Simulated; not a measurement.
Data:

As:
```
CELL_PARAMETERS angstrom
      4.54639     0.00000     0.00000
     -2.27320     3.93729     0.00000
      0.00000     0.00000     5.65154
ATOMIC_POSITIONS crystal
  As 0.33333 0.66667 0.03189
  As 0.66667 0.33333 0.53189
  As 0.66667 0.33333 0.96811
  As 0.33333 0.66667 0.46811
```

This is the PBEsol-relaxed structure.

Task: All from PBEsol in a plane-wave PAW code, unless another level is named. Predict the highest zone-centre frequency.

Result: 27.9 meV.

Task: And the bulk modulus (Birch–Murnaghan fit)?

Result: 44.2 GPa.

Space group P6_3/mmc. The cell is a constructed one: a structure type filled with these elements; neither database checked (COD, Materials Project) lists it. It is not the phase usual at ambient conditions (space group No. 166). Symmetry was held in the PBEsol relaxation. At this level the phase is mechanically unstable.

Potentials: the earlier of the program's two PAW sets. The files were generated under PBE; for other functionals the program regenerates the frozen cores, and for LDA and PBEsol the local potential too.
